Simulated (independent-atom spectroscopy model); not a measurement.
# Electron backscattering and penetration of Zn₁₃Rh

Material: Zn₁₃Rh, density 7.903 g/cm³ (from a DFT-relaxed cell). Monte Carlo simulation with 6000 electron tracks, free-atom Dirac elastic cross sections and the Joy-Luo stopping power; no straggling, secondaries or channelling.

Beam tilt 0° from the normal.

```
beam (keV)  backscatter coefficient  mean exit energy / beam energy  depth holding 99 % of tracks (nm)  median deposition depth (nm)  radius holding 90 % of exits (nm)
         3                     0.31                            0.70                                 60                            18                                 28
         5                     0.31                            0.70                                120                            38                                 67
        50                     0.33                            0.69                               5300                          1600                               3200
```

Run: 1.6 s of CPU time on 1 thread of Intel(R) Xeon(R) Processor @ 2.60GHz (shared host), peak memory 0.87 GiB.
